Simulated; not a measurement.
Al$_{2}$Cu (Al2Cu type, space group I4/mcm)

```
CELL_PARAMETERS angstrom
     -3.02971     3.02971     2.43697
      3.02971    -3.02971     2.43697
      3.02971     3.02971    -2.43697
ATOMIC_POSITIONS crystal
  Al 0.65828 0.15828 0.81655
  Al 0.84172 0.65828 0.50000
  Al 0.15828 0.34172 0.50000
  Al 0.34172 0.84172 0.18345
  Cu 0.25000 0.25000 0.00000
  Cu 0.75000 0.75000 0.00000
```

Scan: atom 1 (Al, nearest neighbour Cu at 2.587 Å; its periodic images, 4.9 Å or more away, move with it) is displaced along Cartesian x, direction (1.000, 0.000, 0.000) in Cartesian axes, by s. The other atoms stay.

Method: PBE (plane waves to 420 eV, PAW, scalar-relativistic). k mesh 10×10×10 (Γ-centred), Fermi-Dirac smearing 0.05 eV. The energy includes the smearing's −TS. With partly filled bands, energies and forces of such displacements shift with the k mesh and the smearing. Al2Cu is run without spin polarisation. Al2Cu was relaxed with its symmetry unable to fall. The PAW data are the program's earlier set. ΔE is measured from the undisplaced structure, which was relaxed on a 12×12×12 mesh; on the scan's mesh a force of 0.014 eV/Å along +x remains on atom 1 at s = 0. The last digit holds for this mesh only.

| s (Å) | ΔE (meV/cell) |
|---|---|
| -0.780 | 1506.6 |
| -0.624 | 956.8 |
| -0.468 | 540.0 |
| -0.312 | 244.2 |
| -0.156 | 63.6 |
| 0.000 | 0.0 |
| 0.156 | 65.2 |
| 0.312 | 282.6 |
| 0.468 | withheld |
| 0.624 | 1335.8 |
| 0.780 | 2291.7 |

Q: Fit a polynomial form (powers 2, 3, 4) to the given rows and predict ΔE at s = 0.468.

A: Least squares on the 10 given rows: ΔE = (2646)·s² + (815.6)·s³ + (779.7)·s⁴, in meV/cell with s in Å; root-mean-square residual 5.86 meV/cell. At 0.468 the fit gives 700.5 meV/cell; the calculation gives 688.7 meV/cell, so the interpolation is off by 11.8 (+1.7 %). The quadratic term alone would give 579.5 meV/cell. The form has no linear term, so it leaves out the small force that remains at s = 0, and part of the miss comes from this.

(A displaced cell: forces are minus the slopes of the energy, force constants its curvatures, and phonons follow from these.)
